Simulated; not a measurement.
Input and command of a plane-wave DFT calculation:

```yaml
crystal:
  lattice:
    - [6.64504867, 0.0, 0.0]
    - [0.0, 8.3337232404, 0.0]
    - [0.0, 0.0, 24.4816550291]
  atoms:
    - { symbol: P, position: [0.25, 0.4640486038, 0.3267752932] }
    - { symbol: P, position: [0.25, 0.9640486038, 0.3267752932] }
    - { symbol: P, position: [0.75, 0.4640486038, 0.3267752932] }
    - { symbol: P, position: [0.75, 0.9640486038, 0.3267752932] }
    - { symbol: P, position: [0.5, 0.2859513962, 0.3267752932] }
    - { symbol: P, position: [0.5, 0.7859513962, 0.3267752932] }
    - { symbol: P, position: [0.0, 0.2859513962, 0.3267752932] }
    - { symbol: P, position: [0.0, 0.7859513962, 0.3267752932] }
    - { symbol: P, position: [0.75, 0.0364083367, 0.4146204928] }
    - { symbol: P, position: [0.75, 0.5364083367, 0.4146204928] }
    - { symbol: P, position: [0.25, 0.0364083367, 0.4146204928] }
    - { symbol: P, position: [0.25, 0.5364083367, 0.4146204928] }
    - { symbol: P, position: [0.5, 0.2135916633, 0.4146204928] }
    - { symbol: P, position: [0.5, 0.7135916633, 0.4146204928] }
    - { symbol: P, position: [0.0, 0.2135916633, 0.4146204928] }
    - { symbol: P, position: [0.0, 0.7135916633, 0.4146204928] }
    - { symbol: C, position: [0.6527106807, 0.0485304158, 0.5443952158] }
    - { symbol: C, position: [0.7806844129, 0.0325788278, 0.5958459858] }
    - { symbol: C, position: [0.6527106807, 0.0485304158, 0.6472967557] }
    - { symbol: H, position: [0.75, 0.0364083367, 0.5077514514] }
    - { symbol: H, position: [0.536171348, -0.0469944993, 0.5432269942] }
    - { symbol: H, position: [0.5782860489, 0.1678565702, 0.5432269942] }
    - { symbol: H, position: [0.898268241, 0.1274172914, 0.5958459858] }
    - { symbol: H, position: [0.8563876009, -0.0863236458, 0.5958459858] }
    - { symbol: H, position: [0.75, 0.0364083367, 0.6839364354] }
    - { symbol: H, position: [0.5782860489, 0.1678565702, 0.6484608926] }
    - { symbol: H, position: [0.536171348, -0.0469944993, 0.6484608926] }
basis:
  ecutwfc: 420
kpoints:
  mp_grid: { grid: [3, 3, 1] }
hamiltonian:
  xc: pbe
  dispersion: d3bj
scf:
  occupations: { method: gaussian, width: 0.1 }
output:
  forces: true
  eigenvalues: true
  write_density: true
  write_potential: true
  elf: true
  volumetric_format: npy
relax:
  adjacent_minimum: "off"
  f_tol: 0.04
  max_steps: 100
  constraints: [{ sites: [0, 1, 2, 3, 4, 5, 6, 7] }]
efield:
  axis: 3
  dipole_correction: true
  ramp_width: 0.04
```

```bash
dft run input.yaml --threads 2 --pin off --max-ram 5120MiB --backend cpu --events-out ev --progress --plain --runs-dir out
```

Processor: Arm Neoverse V1, 2 threads, on a host shared with other jobs.

How long does it run, and how much memory does it take?

About 19 min on 2 threads of Arm Neoverse V1 (shared host), peak memory 1.7 GiB. It solves 77 bands at 5 k points (the mesh reduced by the symmetry that the task leaves, which can be less than the crystal's) with about 26461 plane waves, in 206 SCF iterations over 27 ionic steps.
